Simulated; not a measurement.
**Computed frozen-phonon scan: NaNbO3 (cubic perovskite)**

Relaxed NaNbO3 (cubic perovskite):

```yaml
crystal:
  lattice:
    - [7.88850, 0.00000, 0.00000]
    - [3.94425, 3.94425, 0.00000]
    - [3.94425, 0.00000, 3.94425]
  atoms:
    - { symbol: Na, position: [0.00000, 0.00000, 0.00000] }
    - { symbol: Na, position: [0.50000, 0.00000, 0.00000] }
    - { symbol: Nb, position: [0.75000, 0.50000, 0.50000] }
    - { symbol: Nb, position: [0.25000, 0.50000, 0.50000] }
    - { symbol: O, position: [0.50000, 0.50000, 0.50000] }
    - { symbol: O, position: [0.00000, 0.50000, 0.50000] }
    - { symbol: O, position: [0.00000, 0.50000, 0.00000] }
    - { symbol: O, position: [0.50000, 0.50000, 0.00000] }
    - { symbol: O, position: [0.00000, 0.00000, 0.50000] }
    - { symbol: O, position: [0.50000, 0.00000, 0.50000] }
```

A phonon eigenvector at R = (0.5, 0.5, 0.5) is frozen into this cell: atom i moves by Q times the vector below, so Q is the largest atomic displacement, in Å. The cell is held. It is one choice among 3 degenerate patterns. (q is in reciprocal vectors of the primitive cell; the cell shown is doubled to hold the pattern.)

```tsv
atom	x	y	z
Nb3	0.000	0.000	1.000
Nb4	0.000	0.000	-1.000
```

Atoms not listed stay in place.

Computed with PBEsol (plane waves to 420 eV, PAW, scalar-relativistic). k mesh 8×8×8 (Γ-centred), Fermi-Dirac smearing 0.05 eV. E stands for the smeared free energy. Compression counts positive. Left out: 2 of 13 points, with atoms too close for the PAW data. NaNbO3 is run without spin polarisation. NaNbO3 was relaxed with its symmetry unable to fall. This is a high-temperature form of NaNbO3. ΔE is measured from the undisplaced structure.

| Q (Å) | ΔE (meV/cell) | −dE/dQ from forces (eV/Å) | P (GPa) |
|---|---|---|---|
| -0.233 | 2676 | 24.905 | 6.2 |
| -0.187 | 1659 | 18.807 | 3.9 |
| -0.140 | 910 | 13.432 | 2.1 |
| -0.093 | 397 | 8.631 | 0.9 |
| -0.047 | 98 | 4.219 | 0.2 |
| 0.000 | 0 | 0.000 | 0.0 |
| 0.047 | 98 | -4.219 | 0.2 |
| 0.093 | 397 | -8.631 | 0.9 |
| 0.140 | 910 | -13.432 | 2.1 |
| 0.187 | 1659 | -18.807 | 3.9 |
| 0.233 | 2676 | -24.905 | 6.2 |

What the scan shows:

| Quantity | Value |
|---|---|
| Energy at Q = 0.233 Å | 2676 meV/cell |
| Space group of the distorted cell | I4/mmm (No. 139), lowered from Pm-3m |
| Symmetry of the curve | even: the same for both signs |
| Shape of the curve | a single well with its minimum at or next to zero displacement |
| Harmonic wavenumber from the curvature (finite differences) | 362 cm⁻¹ |
| Wavenumber by perturbation theory (DFPT, on another k mesh) | 362 cm⁻¹ |

The 13 points together took about 2.3 core-minutes (a rough figure).

(For displaced atoms, the force is minus the slope of the energy, and its curvature is a force constant, which sets phonon frequencies.)
